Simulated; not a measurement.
Energies of structures of SiC at several levels, each column relative to the first row (P6₃mc, hP12, AFLOW prototype AB_hP12_186_a2b_a2b (B6, as in SiC)), in eV/atom. Geometries are relaxed with r2SCAN (plane waves to 500 eV, PAW, scalar-relativistic) unless a column says relaxed; all runs are the program, PAW (cutoffs: PBEsol, relaxed 420 eV, PBE, relaxed 420 eV). Columns compare only within themselves.

```tsv
structure	r2SCAN	PBEsol, relaxed	PBE, relaxed
P6₃mc, hP12, AFLOW prototype AB_hP12_186_a2b_a2b (B6, as in SiC)	0.000	0.000	0.000
F-43m, cF8, zinc blende type	0.000	+0.001	+0.001
P6₃mc, hP8, AFLOW prototype AB_hP8_186_ab_ab (B5, as in SiC)	0.000	0.000	0.000
P6₃mc, hP4, wurtzite type	+0.004	+0.003	+0.003
P4₂/mnm, tP8, AFLOW prototype AB_tP8_136_g_f (as in BeO)	+0.084	–	+0.080
Fm-3m, cF8, rock salt type	+0.82	+0.66	+0.74
```

At PBEsol, relaxed, P6₃mc, hP8, AFLOW prototype AB_hP8_186_ab_ab (B5, as in SiC) and P6₃mc, hP12, AFLOW prototype AB_hP12_186_a2b_a2b (B6, as in SiC) are level within the accuracy. At PBE, relaxed, P6₃mc, hP8, AFLOW prototype AB_hP8_186_ab_ab (B5, as in SiC) and P6₃mc, hP12, AFLOW prototype AB_hP12_186_a2b_a2b (B6, as in SiC) are level within the accuracy. Against r2SCAN, PBEsol moves these energy differences by -0.17 to 0.00 eV/atom and the volumes by 0.0 % to +0.5 %. Against r2SCAN, PBE moves these energy differences by -0.09 to 0.00 eV/atom and the volumes by +1.6 % to +2.2 %.

3 runs with a doubtful electronic state, a coarser numerical grid, an end not at rest or a source that can't be used are left out. 5 generated cells of layers, chains or molecules, poorly bound without dispersion, are left out. Each run could gain symmetry but not lose that of its start, so entries can be saddle points. Four of the structures are known polytypes of SiC: 3C (F-43m, zinc blende type), 2H (P6₃mc, hP4, wurtzite type), 4H (P6₃mc, hP8) and 6H (P6₃mc, hP12). The rock salt type is SiC's high-pressure phase, and the P4₂/mnm cell is hypothetical. Energies are at zero temperature and pressure, without zero-point motion. No spin polarisation in the result. Gaps of cells over 8 atoms come from the SCF mesh and high-symmetry points alone.
